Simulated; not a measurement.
Given:

B2Ru:
Space group P6/mmm (No. 191); a = b = 3.006 Å, c = 3.231 Å, α = β = 90.00°, γ = 120.00°

```tsv
atom	site	symmetry	x	y	z
Ru	1a	6/mmm	0.0000	0.0000	0.0000
B	2d	-6m2	0.3333	0.6667	0.5000
```

This is the PBEsol-relaxed structure.

All from plane-wave PAW PBEsol, unless another level is named. Estimate the electronic character.

metallic (no gap).

Predict the density of states at the Fermi level.

0.63 states/eV per atom (mean over ±0.08 eV).

Predict the gap with spin–orbit coupling.

none (metallic).

A made-up cell: these elements were put on the sites of a structure type; neither database checked (COD, Materials Project) lists it. COD files the formula under space group No. 59. Its standing as an ambient phase is unchecked. The PBEsol relaxation kept the symmetry of its start; whether a distortion lowers the energy is not shown. No spin polarisation was allowed. Scalar-relativistic: spin–orbit coupling is off unless named, which matters more the heavier the elements.

Potentials: the earlier of the program's two PAW sets. The files were generated under PBE; for other functionals the program regenerates the frozen cores, and for LDA and PBEsol the local potential too.
